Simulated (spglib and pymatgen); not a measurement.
# TeO2: one structure

```yaml
crystal:
  lattice:
    - [4.83262, 0.00000, 0.00000]
    - [0.00000, 4.83262, 0.00000]
    - [0.00000, 0.00000, 7.65129]
  atoms:
    - { symbol: Te, position: [0.97227, 0.97227, 0.50000] }
    - { symbol: Te, position: [0.52773, 0.47227, 0.75000] }
    - { symbol: Te, position: [0.02773, 0.02773, 0.00000] }
    - { symbol: Te, position: [0.47227, 0.52773, 0.25000] }
    - { symbol: O, position: [0.73979, 0.86074, 0.31512] }
    - { symbol: O, position: [0.63926, 0.23979, 0.56512] }
    - { symbol: O, position: [0.26021, 0.13926, 0.81512] }
    - { symbol: O, position: [0.36074, 0.76021, 0.06512] }
    - { symbol: O, position: [0.23979, 0.63926, 0.43488] }
    - { symbol: O, position: [0.13926, 0.26021, 0.18488] }
    - { symbol: O, position: [0.76021, 0.36074, 0.93488] }
    - { symbol: O, position: [0.86074, 0.73979, 0.68488] }
```

Task: Compute the reciprocal basis b1, b2, b3 (a_i·b_j = 2π δ_ij).

Result: rows in 1/Å:
```
1.3002  0.0000  0.0000
0.0000  1.3002  0.0000
0.0000  0.0000  0.8212
```

Zone volume 1.388 Å⁻³.

Task: Reduce the Γ-centred 10×10×6 Monkhorst–Pack mesh by symmetry and time reversal: how many points are left?

Result: 84 of 600.

The structure is the DFT-relaxed one (GGA, GGA+U or r2SCAN) of Materials Project entry mp-557. Analysis: spglib and pymatgen, 0.01 Å.
